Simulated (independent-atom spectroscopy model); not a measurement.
**X-ray reflectivity of NbN / Si**

Model calculation of the specular X-ray reflectivity by Parratt recursion with Névot-Croce roughness and Henke factors; no beam divergence or background; θ is the grazing angle of incidence, not 2θ. Photon energy 10000 eV; layers from the top.

```csv
layer,density (g/cm³),thickness (nm),roughness of its top (nm)
NbN,8.1,7.45,0.28
Si,2.33,substrate,0.26
```

```
θ (°)  log₁₀ R
  0.1    -0.01
 0.15    -0.02
  0.2    -0.08
 0.25    -0.17
  0.3    -0.32
 0.35    -0.53
  0.4    -0.84
 0.45    -1.27
  0.5    -1.86
 0.55    -2.79
  0.6    -2.85
 0.65    -2.41
  0.7    -2.26
 0.75    -2.26
  0.8    -2.38
 0.85    -2.60
  0.9    -2.94
 0.95    -3.49
    1    -4.25
 1.05    -3.82
  1.1    -3.42
 1.15    -3.25
  1.2    -3.22
 1.25    -3.29
  1.3    -3.46
 1.35    -3.74
  1.4    -4.21
 1.45    -4.97
  1.5    -4.75
 1.55    -4.25
  1.6    -4.02
 1.65    -3.94
  1.7    -3.97
 1.75    -4.08
  1.8    -4.31
 1.85    -4.69
  1.9    -5.35
 1.95    -5.70
    2    -5.05
 2.05    -4.72
```

The reflectivity stays below one half from 0.3° on. Away from its ends the grid shows 4 minima deeper than 0.02 in log₁₀ R, and log₁₀ R is -4.7 at 2.05°.
